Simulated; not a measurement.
CoC:
```
CoC
1.0
    0.00000     1.97967     1.97967
    1.97967     0.00000     1.97967
    1.97967     1.97967     0.00000
Co C
1 1
Direct
  0.00000   0.00000   0.00000
  0.50000   0.50000   0.50000
```

Relaxed with PBEsol. Special points in fractions of this cell's reciprocal vectors: Γ (0.000, 0.000, 0.000); X (0.500, 0.000, 0.500); U (0.625, 0.250, 0.625); K (0.375, 0.375, 0.750); L (0.500, 0.500, 0.500); W (0.500, 0.250, 0.750).

**Question.** List the highest band energies up to about the Fermi level at these points for DFT-PBEsol with PAW potentials.

**Answer.** In eV from the Fermi level; about four levels below (degenerate sets whole), with nearly all levels above left out, none deeper than 8.9 eV; … stands for higher levels left out; points with the same levels are listed once.

```
k                            below   above
---  -----------------------------  ------
Γ ↑  -2.70 -2.70 -2.70 -2.25 -2.25       …
X ↑        -4.29 -1.75 -1.75 -1.62       …
U ↑        -4.20 -1.55 -1.14 -0.37       …
L ↑  -5.27 -5.27 -1.30 -1.30 -0.03       …
W ↑        -5.17 -0.92 -0.65 -0.65       …
Γ ↓  -2.64 -2.64 -2.64 -2.21 -2.21       …
X ↓        -4.24 -1.74 -1.74 -1.58       …
U ↓        -4.17 -1.50 -1.07 -0.31       …
L ↓        -5.24 -5.24 -1.23 -1.23  0.03 …
W ↓        -5.14 -0.85 -0.60 -0.60       …
```

Space group Fm-3m (rock salt). The start of the workflow was typed in or built on a structure type; neither database checked (COD, Materials Project) lists it. Its standing as an ambient phase is unchecked. The cell was relaxed with PBEsol under the symmetry of its start; whether a distortion lowers the energy is not shown. The workflow began spin-polarised and kept only a small moment of 0.06 μB per cell, which splits the two spin channels slightly. The cell computed holds one magnetic atom, so no antiferromagnetic order was within reach. Its formation energy is positive at this level, so the cell may be metastable or incomplete.

Potentials: the earlier of the program's two PAW sets. The files were generated under PBE; for other functionals the program regenerates the frozen cores, and for LDA and PBEsol the local potential too.
